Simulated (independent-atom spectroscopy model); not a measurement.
Simulated characterisation of Si

Density 2.33 g/cm³ (nominal value); formula mass 28.1 g/mol; mass fractions Si 100.0 %.

**Neutron scattering length density.** Calculated from tabulated bound coherent scattering lengths (real part) and cross sections, with absorption scaled as 1/v; nuclear scattering only.

Wavelength 4.75 Å.

| Item | Value |
| --- | --- |
| Scattering length density | 2.07 × 10⁻⁶ Å⁻² |
| Critical q | 0.0102 Å⁻¹ |
| Absorption coefficient | 0.0226 cm⁻¹ |
| Incoherent coefficient | 0.000200 cm⁻¹ |
| N × coherent cross section (no crystal structure) | 0.108 cm⁻¹ |
| 1/e length, absorption and incoherent | 439 mm |
| X-ray scattering length density at Cu Kα (rₑNΣf₁, Henke) | 20.1 × 10⁻⁶ Å⁻² |

**Neutron scattering length density.** Computed from tabulated neutron scattering lengths and cross sections; absorption goes as the wavelength, and magnetic scattering is left out.

Wavelength 4 Å.

```
Scattering length density                                : 2.07 × 10⁻⁶ Å⁻²
Critical q                                               : 0.0102 Å⁻¹
Absorption coefficient                                   : 0.0190 cm⁻¹
Incoherent coefficient                                   : 0.000200 cm⁻¹
N × coherent cross section (no crystal structure)        : 0.108 cm⁻¹
1/e length, absorption and incoherent                    : 521 mm
X-ray scattering length density at Cu Kα (rₑNΣf₁, Henke) : 20.1 × 10⁻⁶ Å⁻²
```

**Neutron scattering length density.** Calculated from tabulated bound coherent scattering lengths (real part) and cross sections, with absorption scaled as 1/v; nuclear scattering only.

Wavelength 2.36 Å.

| Quantity | Value |
| --- | --- |
| Scattering length density | 2.07 × 10⁻⁶ Å⁻² |
| Critical q | 0.0102 Å⁻¹ |
| Absorption coefficient | 0.0112 cm⁻¹ |
| Incoherent coefficient | 0.000200 cm⁻¹ |
| N × coherent cross section (no crystal structure) | 0.108 cm⁻¹ |
| 1/e length, absorption and incoherent | 876 mm |
| X-ray scattering length density at Cu Kα (rₑNΣf₁, Henke) | 20.1 × 10⁻⁶ Å⁻² |
